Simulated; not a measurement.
## A decomposition energy, worked out: YNbTl

Method: DFT PBE, scalar-relativistic, plane waves, PAW. Settings: cutoff 420 eV, Γ-centred meshes spaced at most about 0.3 Å⁻¹, and about 0.25 Å⁻¹ or finer for metals (2π included), Gaussian smearing. Spin is collinear in cells that carry moments; the others ran without spin or lost their moments.

Energies over the elements count from the elements' standard structures at the same level, with no fitted energy shifts.

These are static total energies at zero pressure. These runs have no spin–orbit coupling, which can matter for Tl. The magnetic state reached may not be the lowest.

A trial structure of YNbTl (reached from: SmGePd type (P-6m2); relaxed: space group P-6m2 (No. 187), a = 5.097 Å, c = 3.276 Å) has a formation energy of 0.311 eV/atom. At its composition the lowest mixture among the elements and 5 reference phases computed alike (others may be missing) consists of these:

```
      phase   source  ΔE_f (eV/atom)
 Nb (solid)  element           0.000
YTl (Pm-3m)      COD          -0.379
```

Question: Write the balanced decomposition and find its energy per atom, per formula unit and per mole of formula units.

Answer: Balancing Y, Nb and Tl gives YNbTl → Nb + YTl. The left side holds 3 atoms, and the products take 1/3 (Nb) and 2/3 (YTl) of them. The mixture therefore lies at 1/3 × (0.000) + 2/3 × (-0.379) = -0.253 eV/atom. The reaction energy is -0.253 − (0.311) = -0.564 eV/atom. Times 3 atoms that is -1.692 eV per YNbTl, and times 96.485 it is -163 kJ per mole of YNbTl. Decomposition is downhill, so the trial structure is unstable against this mixture.
